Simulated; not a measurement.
Formation energies at 0 K from PBEsol in a plane-wave PAW code, against the elements in the same set-up, with no fitted corrections:

```
phase                                 ΔH_f (eV/atom)
------------------------------------  --------------
AlCu, C2/m (Pearson symbol mS20)              -0.230
Al2Cu, fluorite or antifluorite type          -0.180
AlCu3, Cu3Au type                             -0.191
```

**Question.** Is AlCu3, Cu3Au type stable against these phases and the elements?

**Answer.** The lowest competing mixture is 0.50 AlCu + 0.50 Cu (fractions of atoms) at -0.115 eV/atom, so it lies 76 meV/atom below it and is stable within this set. The set lacks the known γ-brass phase Al4Cu9, whose composition lies between AlCu and AlCu3; including it could shrink this margin or change the result.

Not the usual ambient phase: Al2Cu, fluorite or antifluorite type. Standing as an ambient phase not checked: AlCu3, Cu3Au type; AlCu, C2/m (Pearson symbol mS20). All cells were relaxed under the symmetry of their starts (and spin orders); stability against distortions was not tested throughout. Rows with no word on spin ran without spin polarisation.

Potentials: the later of the program's two PAW sets.

Formation energies count from the lowest solids of the elements computed at the same level, not from gases.
